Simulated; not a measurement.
BaS:
```cif
data_BaS
_chemical_formula_sum 'Ba1 S1'
_space_group_name_H-M_alt 'P 1'
_space_group_IT_number 1
_cell_length_a 4.54329
_cell_length_b 4.54329
_cell_length_c 4.54329
_cell_angle_alpha 60.000
_cell_angle_beta 60.000
_cell_angle_gamma 60.000
loop_
_space_group_symop_operation_xyz
  'x, y, z'
loop_
_atom_site_label
_atom_site_type_symbol
_atom_site_fract_x
_atom_site_fract_y
_atom_site_fract_z
_atom_site_occupancy
Ba1 Ba 0.00000 0.00000 0.00000 1
S1 S 0.50000 0.50000 0.50000 1
```

Relaxed with r²SCAN.

Decompose the optical modes at the zone centre into irreducible representations, and say which are infrared and Raman allowed.

Point group m-3m: Γ_opt = T1u. Infrared: T1u. Raman: none.

Assign frequencies (DFPT, plane-wave PAW r²SCAN; without the LO–TO term).

T1u 146 cm⁻¹.

Space group Fm-3m (rock salt). The r²SCAN relaxation kept the symmetry of its start; phonons on a q-mesh show no instability. Scalar-relativistic: spin–orbit coupling is off unless named, which matters more the heavier the elements.

Potentials: the later of the program's two PAW sets.
